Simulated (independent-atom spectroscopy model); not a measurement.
# X-ray reflectivity of AlN / Ta / TiO₂ / GaN

Calculated: specular X-ray reflectivity by Parratt recursion with Névot-Croce roughness and Henke factors; no beam divergence or background; θ is the grazing angle of incidence, not 2θ. Photon energy 8047.8 eV; layers from the top.

```
layer  density (g/cm³)  thickness (nm)  roughness of its top (nm)
  AlN             2.86            6.02                       0.18
   Ta            15.29            12.8                        0.5
 TiO₂              3.9            2.85                       0.27
  GaN             6.15       substrate                        0.3
```

(θ (°), log₁₀ R): (0.100, -0.01), (0.150, -0.01), (0.200, -0.02), (0.250, -0.02), (0.300, -0.04), (0.350, -0.07), (0.400, -0.12), (0.450, -0.22), (0.500, -0.43), (0.550, -0.89), (0.600, -2.12), (0.650, -1.50), (0.700, -1.25), (0.750, -1.44), (0.800, -2.09), (0.850, -3.01), (0.900, -2.13), (0.950, -2.01), (1.000, -2.22), (1.050, -2.72), (1.100, -3.54), (1.150, -3.90), (1.200, -3.35), (1.250, -2.98), (1.300, -2.83), (1.350, -2.91), (1.400, -3.27), (1.450, -4.09), (1.500, -3.77), (1.550, -3.31), (1.600, -3.23), (1.650, -3.41), (1.700, -3.91), (1.750, -4.85), (1.800, -4.46), (1.850, -4.23), (1.900, -4.20), (1.950, -4.00), (2.000, -3.82), (2.050, -3.88), (2.100, -4.33), (2.150, -5.80), (2.200, -4.31), (2.250, -3.95), (2.300, -3.98), (2.350, -4.36), (2.400, -5.19), (2.450, -4.80), (2.500, -4.53), (2.550, -4.65), (2.600, -4.96), (2.650, -4.86), (2.700, -4.70), (2.750, -4.84), (2.800, -5.51), (2.850, -5.95), (2.900, -5.04), (2.950, -4.83), (3.000, -4.96), (3.050, -5.52)

The reflectivity stays below one half from 0.5° on. Away from its ends the grid shows 9 minima deeper than 0.02 in log₁₀ R, and log₁₀ R is -5.5 at 3.05°.
